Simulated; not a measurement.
In DFT-PBE with PAW potentials, YTiGe in the tetragonal phase (P4/nmm; Y on 2c, Ge on 2c, Ti on 2a) relaxes to a = 4.061 Å, c = 7.685 Å. Against the elements it lies at -0.71 eV/atom, with no fitted shifts.

Electronic character: metallic (no gap).

The bulk modulus is 86.1 GPa.

The workflow started from an entry of the Crystallography Open Database (COD), which files this formula under 2 space groups. Whether it is the stable phase at ambient conditions was not checked. Symmetry was held in the PBE relaxation; whether a distortion lowers the energy is not shown. No spin polarisation was allowed. The references are the lowest solids computed at this level, not always the standard phases. Scalar-relativistic: spin–orbit coupling is off unless named, which matters more the heavier the elements.

Potentials: the later of the program's two PAW sets.
